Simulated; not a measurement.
TiTl: relaxation

input.yaml:

```yaml
crystal:
  lattice:
    - [0.0, 2.847452, 2.847452]
    - [2.847452, 0.0, 2.847452]
    - [2.847452, 2.847452, 0.0]
  atoms:
    - { symbol: Tl, position: [0.0, 0.0, 0.0] }
    - { symbol: Ti, position: [0.5, 0.5, 0.5] }
  symmetry: { tolerance: 0.0003 }
kpoints:
  mp_grid: { grid: [6, 6, 6], shift: [0, 0, 0] }
magnetization:
  spin_polarized: false
scf:
  occupations: { method: cold, width: 0.0519 }
hamiltonian:
  pseudopotentials: { kind: nc }
  xc: r2scan
basis:
  ecutwfc: 500
output:
  forces: true
  stress: true
  eigenvalues: true
relax:
  max_steps: 40
  cell: {}
  f_tol: 0.005
  max_displacement: 0.5
```

Launch command:

```bash
dft run input.yaml --threads 1 --pin off --max-ram 2560MiB --backend cpu --events-out ev --progress --plain --runs-dir out
```

Origin of the cell: a known structure type with other elements, at an estimated volume, so it need not be a known compound.

Output (shortened):

```
Warning: basis.ecutwfc = 500 eV is below the records' recommended 1142.878222 eV, and the density's cutoff is lower with it unless basis.ecutrho_ratio is high enough to keep the records' dens […]
Pseudopotentials: kind: nc
Pseudopotential: Tl, nc, valence charge 13, recommended cutoff 820 eV (normal), Tl.nc.paw
Pseudopotential: Ti, nc, valence charge 12, recommended cutoff 1142.878222 eV (normal), Ti.nc.paw
Functional definition: r2SCAN
  exchange = r2scan_x(k0 = k0, k1 = k1, a1 = a1)
  correlation = r2scan_c
Crystal: 2 atoms, lattice volume = 46.174 Å³
Basis set: ecut = 500 eV, 1211 PW (Γ), exchange–correlation on 120×120×120 points (64 copies of the dense FFT grid, shifted against one another)
Bands: 17, of which v1, the nominal top of the filled ones, is band 13 counted from 1 (12 counted from 0)
Symmetry: 48 space group operations
[… 3 lines left out …]
Initial density: superposition of atomic densities (chi_scale 0.1, normalization cell, long waves kept (reshape's long-wave potential 0.00 eV rms))
Functional: x = r2scan, c = r2scan; τ floored in thin density (d = 2e-4 eV/Å³)
SCF iter   1: F=—  HF=-3741.641870 eV  Δρ=1.01e-1  dr2=5.11e0  dr2_τ=1.18e1
SCF iter   2: F=—  HF=-3740.317270 eV  S|Δr|=    0.00e0  Δρ=3.98e-2  dr2=6.73e-1  dr2_τ=5.63e-1  defer=9
SCF iter   3: F=—  HF=-3740.317172 eV  S|Δr|=    0.00e0  Δρ=1.35e-2  dr2=3.03e-2  dr2_τ=2.56e-2  defer=9
SCF iter   4: F=—  HF=-3740.345458 eV  S|Δr|=    0.00e0  Δρ=3.55e-3  dr2=6.78e-3  dr2_τ=5.62e-3  defer=8
SCF iter   5: F=—  HF=-3740.344594 eV  S|Δr|=    0.00e0  Δρ=9.09e-4  dr2=2.86e-4  dr2_τ=1.62e-3  defer=8
SCF iter   6: F=—  HF=-3740.344770 eV  S|Δr|=    0.00e0  Δρ=4.09e-4  dr2=6.96e-5  dr2_τ=3.73e-5  defer=8
SCF iter   7: F=—  HF=-3740.344804 eV  S|Δr|=    0.00e0  Δρ=1.03e-4  dr2=4.20e-6  dr2_τ=2.29e-6  defer=8
SCF iter   8: F=—  HF=-3740.344809 eV  S|Δr|=    0.00e0  Δρ=4.64e-5  dr2=1.32e-6  dr2_τ=1.07e-6  defer=8
SCF iter   9: F=-3740.344809 eV  HF=-3740.344809 eV  S|Δr|=    0.00e0  Δρ=7.80e-6  dr2=2.60e-8  dr2_τ=3.88e-8
relax step   1: F+E_penalty+E_count = -3740.344809 eV  Δ(F+E_penalty+E_count) = +0.000e0 eV  max|allowed force component| = 0.0 eV/Å  Δτ_max = 0.0000 Å  P = -3.664 GPa  Ω = 46.174 Å³  (9 SCF […]
relax step   2: F+E_penalty+E_count = -3742.172409 eV  Δ(F+E_penalty+E_count) = -1.828e0 eV  max|allowed force component| = 0.0 eV/Å  Δτ_max = 0.0000 Å  P = +25.154 GPa  Ω = 41.859 Å³  energy […]
relax step   3: F+E_penalty+E_count = -3740.631314 eV  Δ(F+E_penalty+E_count) = -2.865e-1 eV  max|allowed force component| = 0.0 eV/Å  Δτ_max = 0.0000 Å  P = +0.078 GPa  Ω = 45.577 Å³  energy […]
[… 11 lines left out …]
relax step  15: F+E_penalty+E_count = -3740.382508 eV  Δ(F+E_penalty+E_count) = +7.942e-2 eV  max|allowed force component| = 0.0 eV/Å  Δτ_max = 0.0000 Å  P = -0.161 GPa  Ω = 44.667 Å³  stress off target by 1.61e-1 GPa […]
relax step  16: F+E_penalty+E_count = -3740.411220 eV  Δ(F+E_penalty+E_count) = -2.871e-2 eV  max|allowed force component| = 0.0 eV/Å  Δτ_max = 0.0000 Å  P = -0.024 GPa  Ω = 44.608 Å³  energy […]
relax step  17: F+E_penalty+E_count = -3740.374276 eV  Δ(F+E_penalty+E_count) = +3.694e-2 eV  max|allowed force component| = 0.0 eV/Å  Δτ_max = 0.0000 Å  P = -0.037 GPa  Ω = 44.608 Å³  stress off target by 3.72e-2 GPa […]
SCF 17 converged in 8 iterations: F = -3740.374276 eV  dr2 = 5.15e-13
basis re-selected at this cell: Δ(F+E_penalty+E_count) = +3.694e-2 eV, ΔP = -0.013 GPa vs the last step (what re-selecting the basis moved, of the pressure what is left beyond the Pulay corre […]
SCF converged after 8 iterations
Stability not checked: this state was not tested for a lower state beside it, because cold or Methfessel-Paxton smearing, or corrected tetrahedra, fill the levels in a way that the test cannot read (fill_not_monotonic; […]
Free energy (F): -3740.374276 eV
Harris-Foulkes:  -3740.374276 eV  (|F-HF|=4.55e-13)
Internal energy: -3740.374450 eV  (E = F + TS)
E sigma→0 (E₀):  -3740.374334 eV
[… 15 lines left out …]
--- Forces (eV/Å), atoms counted from 1 ---
  atom   1  Tl    -0.000000     0.000000    -0.000000
  atom   2  Ti     0.000000    -0.000000     0.000000
  max |Σ_I F_I| component: 0.0 eV/Å
--- Stress (GPa, compression-positive) ---
       -0.037179       0.000000       0.000000
        0.000000      -0.037179       0.000000
        0.000000       0.000000      -0.037179
  P = ⅓ Tr σ = -0.0372 GPa (-0.372 kbar)
--- Relaxed structure (12 steps of the walk, 11 accepted, 5 SCFs on fresh bases) ---
  F+E_penalty+E_count = -3740.374276 eV   max|allowed force component| = 0.0 eV/Å   (the final SCF, on the basis selected at the relaxed cell)
```

Caveats: no moments, though an odd count or open d shells may carry them; no spin-orbit coupling, though heavy elements are present; settings drawn outside the advised range, so the result may not be the system's; the cutoff lies below the datasets' advice; the k mesh is coarse if the cell is a metal; the relaxation held the start's symmetry, so the end may be a saddle point.

It ran for 18 s on 1 thread of AMD EPYC 9R45 96-Core Processor (Zen 5) (shared host), peak memory 0.52 GiB, from the program's own first density.
